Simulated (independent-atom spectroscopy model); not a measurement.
**X-ray reflectivity of Cu / WS₂ / Ti / Ir / InP**

Model calculation of the specular X-ray reflectivity by Parratt recursion with Névot-Croce roughness and Henke factors; no beam divergence or background; θ is the grazing angle of incidence, not 2θ. Photon energy 8047.8 eV; layers from the top.

```tsv
layer	density (g/cm³)	thickness (nm)	roughness of its top (nm)
Cu	8.04	20.8	0.49
WS₂	7.38	39.8	0.15
Ti	3.97	3.06	0.47
Ir	19.65	37.1	0.97
InP	4.81	substrate	0.37
```

```tsv
θ (°)	log₁₀ R
0.06	0.00
0.07	0.00
0.08	0.00
0.09	0.00
0.1	-0.01
0.11	-0.01
0.12	-0.01
0.13	-0.01
0.14	-0.01
0.15	-0.01
0.16	-0.01
0.17	-0.01
0.18	-0.01
0.19	-0.01
0.2	-0.01
0.21	-0.01
0.22	-0.01
0.23	-0.02
0.24	-0.02
0.25	-0.02
0.26	-0.02
0.27	-0.02
0.28	-0.02
0.29	-0.02
0.3	-0.03
0.31	-0.03
0.32	-0.03
0.33	-0.04
0.34	-0.04
0.35	-0.05
0.36	-0.07
0.37	-0.11
0.38	-0.20
0.39	-0.31
0.4	-0.38
0.41	-0.91
0.42	-0.85
0.43	-0.66
0.44	-1.29
0.45	-1.26
0.46	-0.61
0.47	-0.62
0.48	-1.19
0.49	-1.54
0.5	-0.72
0.51	-0.61
0.52	-0.82
0.53	-1.45
0.54	-1.08
0.55	-0.79
0.56	-0.84
0.57	-1.23
0.58	-1.75
0.59	-1.26
0.6	-1.04
0.61	-1.08
0.62	-1.35
0.63	-2.15
0.64	-1.91
0.65	-1.41
```

The reflectivity stays below one half from 0.39° on. Away from its ends the grid shows 6 minima deeper than 0.02 in log₁₀ R, and log₁₀ R is -1.4 at 0.65°.
